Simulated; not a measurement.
Problem. Each is relaxed and computed with PBEsol in a plane-wave PAW code. Which is the only metal?
A) SiBCN, P3m1 (B on 1b, Si on 1c, C on 1b, N on 1c)
B) ReB2, P6/mmm (Re on 1a, B on 2d)
C) BAs, P6_422 (B on 3c, As on 3d)
D) B4C, Cm (Pearson symbol mS30)

Solution. B, ReB2, P6/mmm (Re on 1a, B on 2d). ReB2: metal; B4C: gap 2.82 eV (indirect); SiBCN: gap 2.40 eV (indirect); BAs: gap 0.31 eV (indirect). Constructed cells (a structure type filled with these elements, in neither database checked): ReB2, P6/mmm (Re on 1a, B on 2d). Typed or built starts, not in the databases checked: SiBCN, P3m1 (B on 1b, Si on 1c, C on 1b, N on 1c); BAs, P6_422 (B on 3c, As on 3d). Not the usual ambient phase: BAs, P6_422 (B on 3c, As on 3d). Standing as an ambient phase not checked: B4C, Cm (Pearson symbol mS30). Unstable at this level: ReB2, P6/mmm (Re on 1a, B on 2d). All cells were relaxed under the symmetry of their starts (and spin orders); stability against distortions was not tested throughout. Rows with no word on spin ran without spin polarisation. Scalar-relativistic: spin–orbit coupling is off unless named, which matters more the heavier the elements.

Potentials: the earlier of the program's two PAW sets. The files were generated under PBE; for other functionals the program regenerates the frozen cores, and for LDA and PBEsol the local potential too.
